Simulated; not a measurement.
Ti2AlN in space group P6_3/mmc (No. 194; Ti on 4f, Al on 2d, N on 2a) under volume change, DFT-PBEsol with PAW potentials, shape and atoms relaxed at each volume.

```json
[
 {"V (Å³/atom)": "11.714", "E − E(relaxed) (meV/atom)": "63.1", "P (GPa)": "18.97"},
 {"V (Å³/atom)": "12.100", "E − E(relaxed) (meV/atom)": "26.5", "P (GPa)": "11.61"},
 {"V (Å³/atom)": "12.487", "E − E(relaxed) (meV/atom)": "(withheld)", "P (GPa)": "(withheld)"},
 {"V (Å³/atom)": "12.873", "E − E(relaxed) (meV/atom)": "0.0", "P (GPa)": "0.00"},
 {"V (Å³/atom)": "13.259", "E − E(relaxed) (meV/atom)": "5.6", "P (GPa)": "-4.58"},
 {"V (Å³/atom)": "13.645", "E − E(relaxed) (meV/atom)": "21.5", "P (GPa)": "-8.46"},
 {"V (Å³/atom)": "14.031", "E − E(relaxed) (meV/atom)": "(withheld)", "P (GPa)": "(withheld)"}
]
```

Problem. Complete the blanks.

Solution. 
- 14.031, E − E(relaxed) (meV/atom): 45.9
- 14.031, P (GPa): -11.77
- 12.487, E − E(relaxed) (meV/atom): 6.3
- 12.487, P (GPa): 5.34

Problem. What does a third-order Birch–Murnaghan fit give for V₀, B₀ and B′?

Solution. V₀ = 12.87 Å³/atom, B₀ = 164 GPa, B′ = 4.3.

The first step of the workflow began from a Materials Project structure, measured or hypothetical; the Crystallography Open Database copy checked does not list it. Whether it is the stable phase at ambient conditions was not checked. Symmetry was held in the PBEsol relaxation; of distortions, only those at the zone centre were tested. The run is not spin-polarised.

Potentials: the earlier of the program's two PAW sets. The files were generated under PBE; for other functionals the program regenerates the frozen cores, and for LDA and PBEsol the local potential too.
